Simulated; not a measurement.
**ThNF in the PbFCl-type structure**

Computed with an electronic-structure code (plane waves, PAW, 420 eV cutoff): PBEsol, scalar-relativistic, no spin polarisation, 6×6×4 k-mesh. The datasets are the program's generated set soft_2.

```
Th N F
1.0
     3.99128    0.00000    0.00000
     0.00000    3.99128    0.00000
     0.00000    0.00000    5.99697
Th N F
2 2 2
Direct
  0.50000 0.00000 0.19490
  0.00000 0.50000 0.80510
  0.00000 0.00000 0.00000
  0.50000 0.50000 0.00000
  0.50000 0.00000 0.59558
  0.00000 0.50000 0.40442
```

The start was a prototype's sites filled with these elements, not a measured cell.

(1) Give the Born effective charges (a third of the trace, site by site).

(2) List the optical modes at the zone centre without the LO–TO term, with degeneracy and infrared intensity.

(3) Where do the optical modes lie for q → 0 along (0.00, 1.00, 0.00), with the long-range field?

(4) Sketch the imaginary part of the dielectric function for independent particles (no excitons, no local fields), averaged over directions.

Answers:

(1) Th 5.06; N -3.43; F -1.63 e.

(2) 
| ω (cm⁻¹) | degeneracy | IR intensity ((D/Å)²/u) |
| --- | --- | --- |
| -81 | 2 | 11.01 |
| 88 | 2 | 0.00 |
| 161 | 2 | 0.00 |
| 204 | 1 | 0.00 |
| 271 | 1 | 24.07 |
| 296 | 1 | 0.00 |
| 392 | 1 | 0.00 |
| 411 | 2 | 122.48 |
| 567 | 2 | 0.00 |
| 593 | 1 | 7.08 |
Negative values stand for imaginary frequencies: the structure is unstable against them.

(3) -81, 46, 88 (×2), 161 (×2), 204, 271, 296, 392, 411, 567 (×2), 593, 643 cm⁻¹.

(4) On a grid of 0.25 eV up to 12 eV it peaks at 5.75 eV with ε2 = 7.5; the gap on the mesh is 2.40 eV, and the smallest direct one, where absorption can begin, 3.06 eV.
(ħω (eV), ε2): (0.00, 0.00), (0.50, 0.00), (1.00, 0.00), (1.50, 0.00), (2.00, 0.00), (2.50, 0.00), (3.00, 0.09), (3.50, 0.98), (4.00, 4.03), (4.50, 6.19), (5.00, 6.06), (5.50, 7.46), (6.00, 7.49), (6.50, 5.04), (7.00, 3.32), (7.50, 3.13), (8.00, 4.04), (8.50, 5.37), (9.00, 5.94), (9.50, 4.91), (10.00, 2.93), (10.50, 3.82), (11.00, 4.73), (11.50, 4.36), (12.00, 2.86)

The principal values of ε∞, 4.27, 5.88, give refractive indices of 2.07, 2.42 below the gap, so the crystal is birefringent.

The mean Born charge of Th is 5.06 against a formal +4. It exceeds the formal charge because moving the ion changes its mixing with the anions' p states, and electrons flow along the bond.

Semilocal functionals make the gap too small and so ε∞ somewhat too large. These numbers lack spin–orbit coupling.

Wall times: PBEsol single point (6 atoms), 48 s; PBEsol phonon run, 2.3 min. They ran on 4 threads (processor not recorded). Each time covers all that its run computed. The program was a development build.
